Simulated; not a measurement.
# Structure search: one RbAu candidate

Level of theory: DFT PBE, scalar-relativistic, plane waves, PAW. Cutoff 420 eV, Gaussian smearing, Γ-centred meshes. Cell and atoms relax first on a coarse mesh and then on a converged one. In between, the cell is made exact in the group found at 0.06 Å. The steps can't lower the symmetry of their start. No spin polarisation.

The guess for RbAu is a distorted database cell: RbAu type (Pm-3m) distorted into a subgroup (I4/mmm, No. 139) (cell multiple 2; largest shift (Å) 0.87).

```
Rb Au
1.0
    -2.85483    2.85483    4.23909
     2.85483   -2.85483    4.23909
     2.85483    2.85483   -4.23909
Rb Au
2 2
Direct
  0.50000 0.00000 0.50000
  0.00000 0.50000 0.50000
  0.85598 0.85598 0.00000
  0.14402 0.14402 0.00000
```

Energies over the elements count from the elements' standard structures at the same level, with no fitted energy shifts.

Question: Describe the relaxed structure.

Answer: The symmetry goes from I4/mmm (No. 139) to Pm-3m (No. 221), and the primitive cell from 4 to 2 atoms. The end has the caesium chloride type. The volume per atom grows by 6.6 %, from 34.5 to 36.8 Å³. The shortest distance goes from 2.44 Å (Au–Au) to 3.63 Å (Rb–Au). The energy falls by about 0.34 eV/atom (the start's value is from the coarse mesh). The end is written in a standard setting, so origin, axes and order of atoms can differ from the start's. Conventional cell: a = 4.192 Å. Rb has 8 Au at 3.63 Å and 6 Rb at 4.19 Å; Au is surrounded by 8 Rb at 3.63 Å and 6 Au at 4.19 Å.

```
Rb Au
1.0
     4.19232    0.00000    0.00000
     0.00000    4.19232    0.00000
     0.00000    0.00000    4.19232
Rb Au
1 1
Direct
  0.00000 0.00000 0.00000
  0.50000 0.50000 0.50000
```

Question: Give its energy and gap.

Answer:

| Item | Value |
| --- | --- |
| Energy over the elements | −0.272 eV/atom |
| Gap on the 8×8×8 mesh of the 2-atom cell | 0.40 eV |

It lies below the elements, which doesn't yet make it stable against other compounds or structures.

The last run used Gaussian smearing of 0.02 eV. Spin–orbit coupling, which can matter for Au, is left out. Kohn–Sham gaps at this level usually fall short of measured ones. A later test with randomly moved atoms came back to the same energy, though modes that don't fit the test's cell weren't probed.

Wall time of the runs, where recorded: PBE single point (4 atoms), 5.7 s; PBE cell relaxation (2 runs, 2 to 4 atoms), 11 to 53 s each. They ran on one thread of Arm Neoverse N1. Launch command: `dft run input.yaml --threads 1 --pin off --max-ram 2560MiB --backend cpu --events-out ev --progress --plain --runs-dir out`. This isn't a like-for-like benchmark. The hosts were shared with other jobs. The program was a development build.
